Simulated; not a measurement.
An ordered 4-atom cell of CuScSe2 on the rocksalt lattice (R-3m), relaxed with r2SCAN, was run under altered settings. All numbers are computed, without spin polarisation but where a row says otherwise.

```yaml
crystal:
  lattice:
    - [1.92546, 1.11167, 6.09396]
    - [-1.92546, 1.11167, 6.09396]
    - [0.00000, -2.22333, 6.09396]
  atoms:
    - { symbol: Cu, position: [0.00000, 0.00000, 0.00000] }
    - { symbol: Sc, position: [0.50000, 0.50000, 0.50000] }
    - { symbol: Se, position: [0.25215, 0.25215, 0.25215] }
    - { symbol: Se, position: [0.74785, 0.74785, 0.74785] }
```

The base run's other keys:
```yaml
kpoints:
  mp_grid: { grid: [4, 4, 4] }
hamiltonian:
  xc: hse06
scf:
  occupations: { method: fixed }
  n_extra_bands: 5
```

It takes 26 iterations with 1521 plane waves at 420 eV and 13 k points, and leaves a mean stress of +0.70 GPa. The gap over this mesh is 1.435 eV. It ran on 4 threads of Arm Neoverse V1, on a shared host.

Outcomes, with energy and stress as changes against the base:

| setting | outcome | ΔF (meV/atom) | Δ mean stress (GPa) | gap on the mesh (eV) | iterations | wall time |
| --- | --- | --- | --- | --- | --- | --- |
| scf.exx.singularity: regularized | converged | 0.0 | 0.0 | 1.435 | 27 | 24 s |
| PBE hybrid, exx coeff 0.05, omega 0.2078 1/Å | converged | – | +0.4 | 0.622 | 18 | 21 s |
| scf.mixing.beta: 0.005 | converged | 0.0 | 0.0 | 1.435 | 26 | 24 s |
| scf.occupations: methfessel_paxton 0.05 | converged | 0.0 | 0.0 | 1.435 | 30 | 27 s |

A dash marks a value that wasn't obtained or can't be compared. Stress is positive in compression. The base took 25 s.

- PBE hybrid, exx coeff 0.05, omega 0.2078 1/Å. That is 5 % exact exchange, screened with ω = 0.2078 1/Å, against HSE06's 25 % screened at 0.208 1/Å. The mean stress moves by +0.4 GPa and the gap on the mesh by -0.813 eV (to 0.622). Totals of different functionals aren't comparable.

Within 1 meV an atom, 0.1 GPa and 0.005 eV of the base stay: scf.exx.singularity: regularized; scf.mixing.beta: 0.005; scf.occupations: methfessel_paxton 0.05.

Spin-orbit coupling is left out.

The program warns that its thresholds are loose for a hybrid's stress.

The meshes of the hybrids are coarse, so their gaps aren't converged to the digits shown.
